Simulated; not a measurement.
CaAlHO$_{2}$ in space group P4/mmm (No. 123; Ca on 1d, Al on 1a, O on 2f, H on 1b) under volume change, PBEsol in a plane-wave PAW code, shape and atoms relaxed at each volume.

```json
[
 {"V (Å³/atom)": "8.718", "E − E(relaxed) (meV/atom)": "40.9", "P (GPa)": "16.42", "gap on the k-mesh (eV)": "3.81"},
 {"V (Å³/atom)": "9.006", "E − E(relaxed) (meV/atom)": "17.3", "P (GPa)": "10.10", "gap on the k-mesh (eV)": "3.76"},
 {"V (Å³/atom)": "9.293", "E − E(relaxed) (meV/atom)": "4.1", "P (GPa)": "4.68", "gap on the k-mesh (eV)": "3.71"},
 {"V (Å³/atom)": "9.580", "E − E(relaxed) (meV/atom)": "0.0", "P (GPa)": "0.03", "gap on the k-mesh (eV)": "3.65"},
 {"V (Å³/atom)": "9.868", "E − E(relaxed) (meV/atom)": "3.6", "P (GPa)": "-3.98", "gap on the k-mesh (eV)": "3.56"},
 {"V (Å³/atom)": "10.155", "E − E(relaxed) (meV/atom)": "13.9", "P (GPa)": "-7.42", "gap on the k-mesh (eV)": "3.46"},
 {"V (Å³/atom)": "10.443", "E − E(relaxed) (meV/atom)": "30.0", "P (GPa)": "-10.38", "gap on the k-mesh (eV)": "3.37"}
]
```

Problem. What does a third-order Birch–Murnaghan fit give for V₀, B₀ and B′?

Solution. V₀ = 9.58 Å³/atom, B₀ = 144 GPa, B′ = 4.0.

Problem. How does the gap respond to pressure near equilibrium?

Solution. dE_g/d ln V ≈ -2.5 eV, so dE_g/dP = −(dE_g/d ln V)/B₀ ≈ 18 meV/GPa (for the gap sampled on this mesh). This is an average across equilibrium: the table shows a clearly weaker response under compression than under expansion.

The start of the workflow was typed in or built on a structure type; neither database checked (COD, Materials Project) lists it. Its standing as an ambient phase is unchecked. The PBEsol relaxation kept the symmetry of its start. At this level the phase is dynamically unstable (imaginary phonons).

Potentials: the earlier of the program's two PAW sets. The files were generated under PBE; for other functionals the program regenerates the frozen cores, and for LDA and PBEsol the local potential too.
